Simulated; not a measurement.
ZnSO4 in space group F-43m (No. 216; Zn on 4c, S on 4a, O on 16e) at seven volumes, DFT-PBEsol with PAW potentials, atoms relaxed at each in a fixed cubic cell. One row is withheld.

```
V (Å³/atom)  P (GPa)  gap on the k-mesh (eV)
-----------  -------  ----------------------
17.940          9.35                    5.29
18.531          5.64                    5.07
19.123          2.57                    4.80
19.714          0.00                    4.51
20.306             ?                       ?
20.897         -3.85                    3.93
21.489         -5.28                    3.65
```

### Question
Fit the shown pressures and predict the withheld one.

### Answer
P = (3/2)B₀(x^(7/2) − x^(5/2))[1 + (3/4)(B′ − 4)(x − 1)] with x = (V₀/V)^(2/3). Least squares on the six rows gives V₀ = 19.717 Å³/atom, B₀ = 77.1 GPa, B′ = 5.29. At V = 20.306, x = 0.9806 and P = -2.10 GPa. The run itself gave -2.10 GPa.

### Question
Do the same for the gap.

### Answer
A parabola in y = ln(V/V₀) gives E_g = 4.52 + (-9.3)y + (-11)y² eV; at y = 0.0294 that is 4.24 eV. The run gave 4.22 eV.

The first step of the workflow began from a Materials Project structure, measured or hypothetical; the Crystallography Open Database files this formula in space group No. 216, but the cells were not matched. Its standing as an ambient phase is unchecked. The PBEsol relaxation kept the symmetry of its start; its stability against distortions is not shown here.

Potentials: the later of the program's two PAW sets.
